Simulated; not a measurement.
Polymorphs of TiNi, each relaxed with DFT-r²SCAN with PAW potentials:

A: CsCl type (Pm-3m)
a = b = c = 2.9886 Å, α = β = γ = 90.00°

```json
[
 {"atom": "Ti", "site": "1b", "symmetry": "m-3m", "x": "0.5000", "y": "0.5000", "z": "0.5000"},
 {"atom": "Ni", "site": "1a", "symmetry": "m-3m", "x": "0.0000", "y": "0.0000", "z": "0.0000"}
]
```

B: P2_1/m
a = 2.9035 Å, b = 3.9751 Å, c = 4.8977 Å, α = γ = 90.00°, β = 106.92°

| atom | site | symmetry | x | y | z |
|---|---|---|---|---|---|
| Ti | 2e | m | 0.3594 | 0.2500 | 0.2155 |
| Ni | 2e | m | 0.0841 | 0.2500 | 0.6705 |

Task: Order them by energy per atom at 0 K (lowest first) at the level r²SCAN.

Result: B (+0 meV/atom), A (+71 meV/atom)

Standing as an ambient phase not checked: A; B. A is the ordered high-temperature phase (austenite) of this shape-memory alloy. B has the space group of the observed martensite (B19'), but its monoclinic angle is much wider: the relaxed cell lies close to the B33 structure (Cmcm), which DFT favours and which isn't the observed martensite. All cells were relaxed under the symmetry of their starts (and spin orders); stability against distortions was not tested throughout. Rows with no word on spin ran without spin polarisation.

Energies hold the estimated change up to a 700 eV cutoff; steps of a few meV lie near the error of the meshes.

Potentials: the later of the program's two PAW sets.
